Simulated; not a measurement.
Method: PBEsol, no spin polarisation; PAW, plane waves to 420 eV, 6×6×6 Γ-centred mesh, fermi-dirac occupations (width 0.1 eV), atoms fixed. The cell carries a charge of -2 e on a uniform background.

Computed maps in the lattice plane spanned by b (left to right, 6.94 Å, 21 points from zero) and c (bottom to top, 6.94 Å, 21 points from zero), 60° apart, at height 0.250 along a. The fields are smooth PAW ones with compensation charges, not the true ones near nuclei.

Valence density. Digits on a logarithmic scale: 0 up to 0.03 e/Å³, each further digit a factor of 1.6, 9 from 1.3 e/Å³ up:
```
455554322223455544444
567876531123578775444
568999753113689998644
468989974213589999854
457980996312479809974
346898997421358989975
334689997521136899985
322467876531013578875
322235555421001345654
333233333211111123333
334443222111232211122
346665431112455432112
357998753123567764312
358999975323579997532
357999997423589999753
346999998533579809964
334799999643368988975
323579999642246899985
322346787643224678875
322234555433223456665
433333333333333344554
```

ELF. Ten even steps from '0' (0.00) to '9' (0.88):
```
136874100002577621111
268999720003899985211
279999982004899999621
169867997102899769951
049952899400699626982
117996799710289967996
203899999830048999997
300489999730004899997
200026888510000268885
101101243200000002432
123321000000133100000
134443310002578741000
234444432003899997200
245311443104899999820
134300044302899789971
024401014311699627994
113440014420289956997
301344334431048998998
200134454431003799986
100012343320000146763
012310122111232101221
```

Task: The cell is Tl2SnCl6. Which atoms lie within 0.2 Å of this plane, and where (fractions of b and c)?

Result: Tl at (0.25, 0.25), Cl at (0.77, 0.23), Cl at (0.77, 0.77), Cl at (0.23, 0.77). The whole cell:
```
Sn Tl Cl
1.0
     0.00000    4.91033    4.91033
     4.91033    0.00000    4.91033
     4.91033    4.91033    0.00000
Sn Tl Cl
1 2 6
Direct
  0.00000 0.00000 0.00000
  0.25000 0.25000 0.25000
  0.75000 0.75000 0.75000
  0.76500 0.23500 0.23500
  0.23500 0.76500 0.23500
  0.23500 0.76500 0.76500
  0.76500 0.23500 0.76500
  0.23500 0.23500 0.76500
  0.76500 0.76500 0.23500
```

Origin: a known structure type with other elements, at an estimated volume, so it need not be a known compound. Caveats: many states at the Fermi level without spin polarisation, so a magnetic state may lie lower; atoms or cell far from equilibrium; charged cell with a uniform background.

Time and hardware: the run behind this (9 atoms in its input) needed 66 s of wall time on one thread (processor not recorded). The program was a development build.
